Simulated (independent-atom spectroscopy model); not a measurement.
Calculated: refractive index n = 1 − δ + i β from Henke atomic scattering factors, independent atoms; the tables cover 30 eV to 30 keV.

The intended calculation: CeMnAl, density 6.472 g/cm³, photon energy 8047.8 eV.

Problem. The run returned δ = 1.754e-02 and β = 2.458e-03. What was wrong with the input?

Solution. The density was typed in kg/m³, 1000 times too large, and δ and β scale with it. The sound input gives δ = 1.754e-05 and β = 2.458e-06. The typed input was:

```yaml
formula: CeMnAl
density: 6472   # g/cm3
photon_energy: 8047.8   # eV
```
